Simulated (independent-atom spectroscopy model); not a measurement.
Model calculation of the refractive index n = 1 − δ + i β from Henke atomic scattering factors, independent atoms; the tables cover 30 eV to 30 keV.

The intended calculation: CaGdThP₃O₁₂, density 5.372 g/cm³, photon energy 17479.3 eV.

Question: This was typed. What does the program do?

```yaml
formula: CaGdThP3O12
density: 5.372   # g/cm3
photon_energy: 17.4793   # eV
```

Answer: It refuses the input: photon energy outside the tables. The energy was typed in keV where eV is read. The sound input gives δ = 3.160e-06 and β = 1.402e-07.
